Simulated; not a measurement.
A distorted cell of CrCuO2 (delafossite type, space group R-3m):

```xyz
4
Lattice="1.4819 0.8556 5.6401 -1.4819 0.8556 5.6401 0.0000 -1.7111 5.6401" Properties=species:S:1:pos:R:3 pbc="T T T"
Cu     0.0000     0.0000    -0.3300
Cr     0.0000     0.0000     8.4602
O      0.0000     0.0000     1.8295
O      0.0000     0.0000    15.0910
```

Calculation: PBEsol (plane waves to 420 eV, PAW, scalar-relativistic). k mesh 10×10×10 (Γ-centred), Fermi-Dirac smearing 0.05 eV. Energies are smeared free energies. Stress and pressure are positive under compression. CrCuO2 is run spin-polarised and with no Hubbard U. CrCuO2 was relaxed with its symmetry unable to fall. Relaxed CrCuO2 ends ferromagnetic. The magnetic order is the one the run started from; other orders were not tried.

What forces act on the atoms (eV/Å, Cartesian)?


```csv
atom,Fx,Fy,Fz
Cu1,0.000,0.000,13.944
Cr2,0.000,0.000,-1.295
O3,0.000,0.000,-1.188
O4,0.000,0.000,-11.461
```

Give the stress tensor in GPa and the pressure.


```
    2.0      0.0      0.0
    0.0      2.0      0.0
    0.0      0.0     55.9
```
The pressure, a third of the trace, is 20.0 GPa.

In it atom 1 sits (0.000, 0.000, -0.330) Å away from its relaxed site. What is its energy relative to the relaxed cell?

1859 meV/cell.

(A displaced cell: forces are minus the slopes of the energy, force constants its curvatures, and phonons follow from these.)
